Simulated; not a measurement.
Relaxed candidate structures of ZrGe:

**A**
```cif
data_Ge2Zr2
_chemical_formula_sum 'Ge2 Zr2'
_space_group_name_H-M_alt 'P 1'
_space_group_IT_number 1
_cell_length_a 3.82459
_cell_length_b 3.82459
_cell_length_c 6.78186
_cell_angle_alpha 90.000
_cell_angle_beta 90.000
_cell_angle_gamma 120.000
loop_
_space_group_symop_operation_xyz
  'x, y, z'
loop_
_atom_site_label
_atom_site_type_symbol
_atom_site_fract_x
_atom_site_fract_y
_atom_site_fract_z
_atom_site_occupancy
Ge1 Ge 0.66667 0.33333 0.25000 1
Ge2 Ge 0.33333 0.66667 0.75000 1
Zr1 Zr 0.00000 0.00000 0.50000 1
Zr2 Zr 0.00000 0.00000 0.00000 1
```

**B**
```
ZrGe
1.0
    6.33019     0.00000     0.00000
   -3.16509     5.48210     0.00000
    0.00000     0.00000     4.05765
Zr Ge
3 3
Direct
  0.50000   0.00000   0.00000
  0.50000   0.50000   0.00000
  0.00000   0.50000   0.00000
  0.00000   0.00000   0.00000
  0.33333   0.66667   0.50000
  0.66667   0.33333   0.50000
```

**C**
```cif
data_Ge2Zr2
_chemical_formula_sum 'Ge2 Zr2'
_space_group_name_H-M_alt 'P 1'
_space_group_IT_number 1
_cell_length_a 4.94220
_cell_length_b 4.94220
_cell_length_c 4.94220
_cell_angle_alpha 113.546
_cell_angle_beta 113.546
_cell_angle_gamma 101.598
loop_
_space_group_symop_operation_xyz
  'x, y, z'
loop_
_atom_site_label
_atom_site_type_symbol
_atom_site_fract_x
_atom_site_fract_y
_atom_site_fract_z
_atom_site_occupancy
Ge1 Ge 0.76708 0.76708 0.00000 1
Ge2 Ge 0.23292 0.23292 0.00000 1
Zr1 Zr 0.75000 0.25000 0.50000 1
Zr2 Zr 0.25000 0.75000 0.50000 1
```

**D**
```
CELL_PARAMETERS angstrom
      3.81392     0.00000     0.00000
     -1.90696     3.30295     0.00000
      0.00000     0.00000    13.29419
ATOMIC_POSITIONS crystal
  Zr 0.33333 0.66667 0.12040
  Zr 0.66667 0.33333 0.62040
  Zr 0.66667 0.33333 0.87960
  Zr 0.33333 0.66667 0.37960
  Ge 0.00000 0.00000 0.00000
  Ge 0.00000 0.00000 0.50000
  Ge 0.33333 0.66667 0.75000
  Ge 0.66667 0.33333 0.25000
```

Task: Order them by energy per atom (lowest first) at the level r2SCAN (plane waves to 500 eV, PAW, scalar-relativistic).

Result: D (reference), A (+0.09 eV/atom), B (+0.47 eV/atom), C (+0.69 eV/atom)

The lowest structure calculated, Pnma, oP8, is not among these; it lies 0.10 eV/atom below the lowest of them. 1 run with a doubtful electronic state, a coarser numerical grid, an end not at rest or a source that can't be used is left out. Each run could gain symmetry but not lose that of its start, so entries can be saddle points. All of these are generated cells (placed on structure types, drawn at random, substituted or restacked) that were not matched to a known phase here. The real structure of this composition may not be among these, and whether this composition forms is not checked here. Static energies at zero pressure. The runs use different k-meshes, so differences are rounded accordingly. No spin polarisation in the result.
